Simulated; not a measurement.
ZrSiO4:
```xyz
12
Lattice="-3.3387 3.3387 3.0118 3.3387 -3.3387 3.0118 3.3387 3.3387 -3.0118" Properties=species:S:1:pos:R:3 pbc="T T T"
Zr     0.0000     0.0000     0.0000
Zr     0.0000     3.3387     1.5059
Si     0.0000     0.0000     3.0118
Si     3.3387     0.0000     1.5059
O      3.3387     2.1116    -1.0862
O      4.5657     0.0000     0.4196
O      0.0000     1.2270     1.9255
O      2.1116     0.0000     0.4196
O      3.3387     1.2270     2.5921
O      1.2270     0.0000     4.0980
O      3.3387    -1.2270     2.5921
O      2.1116     3.3387     1.0862
```

PBE in a plane-wave PAW code gives a gap of 4.59 eV without spin–orbit coupling, maximum on the Γ–Z line, 16 % of the way from Γ, minimum off the standard path, at k = (0.188, 0.365, 0.219) in fractions of the reciprocal vectors.

Problem. What happens when spin–orbit coupling is switched on?

Solution. The gap stays essentially unchanged, to 4.59 eV; maximum on the Γ–Z line, 16 % of the way from Γ, minimum off the standard path, at k = (0.188, 0.365, 0.224) in fractions of the reciprocal vectors.

Problem. Give the electron effective mass with spin–orbit coupling.

Solution. 1.6, 4.0, 11 mₑ (principal values).

Problem. Give the hole effective mass with spin–orbit coupling.

Solution. 1.8, 1.8, 6.9 mₑ (principal values).

Space group I4_1/amd. Symmetry was held in the PBE relaxation. No spin polarisation was allowed.

Potentials: the later of the program's two PAW sets.
